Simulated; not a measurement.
How far is this LaF2 from the hull?

Theory: DFT PBE, scalar-relativistic, plane waves, PAW. All cells share a 420 eV cutoff and Γ-centred k meshes spaced at most about 0.3 Å⁻¹ (2π included). No spin polarisation.

Formation energies are uncorrected and refer to the elements' standard structures at the same level (F₂ as a molecule).

These are static total energies at zero pressure.

The competitors are the elements and 2 reference phases of this chemical system (from databases or known types: LaF2, LaF3), relaxed at the same level; other known phases may be missing.

The candidate was reached from: a relaxed cell, shaken at random and relaxed again.

```cif
data_structure
_symmetry_space_group_name_H-M 'P 1'
_symmetry_Int_Tables_number 1
_cell_length_a 7.1081
_cell_length_b 7.1081
_cell_length_c 7.1081
_cell_angle_alpha 34.587
_cell_angle_beta 34.587
_cell_angle_gamma 34.587
_cell_volume 103.26
loop_
_atom_site_label
_atom_site_type_symbol
_atom_site_fract_x
_atom_site_fract_y
_atom_site_fract_z
_atom_site_occupancy
La1 La 0.75717 0.75717 0.75717 1
La2 La 0.24283 0.24283 0.24283 1
F1 F 0.10036 0.10036 0.10036 1
F2 F 0.63416 0.63416 0.63416 1
F3 F 0.89964 0.89964 0.89964 1
F4 F 0.36584 0.36584 0.36584 1
```

Question: Is it stable, and against what?

Answer: Not stable. Its formation energy is -3.538 eV/atom. The lowest competing mixture at this composition is this:

```csv
phase,space group,source,share of atoms,ΔE_f (eV/atom)
La,-,element,0.1111,0.000
LaF3,P-3c1 (No. 165),Materials Project,0.8889,-4.139
```

The mixture lies at -3.679 eV/atom, and the candidate lies 141 meV/atom above it. The candidate matches no cell in the subsets of the Crystallography Open Database and the Materials Project at hand. It is metastable at best. Whether it is a true minimum wasn't tested by phonons.
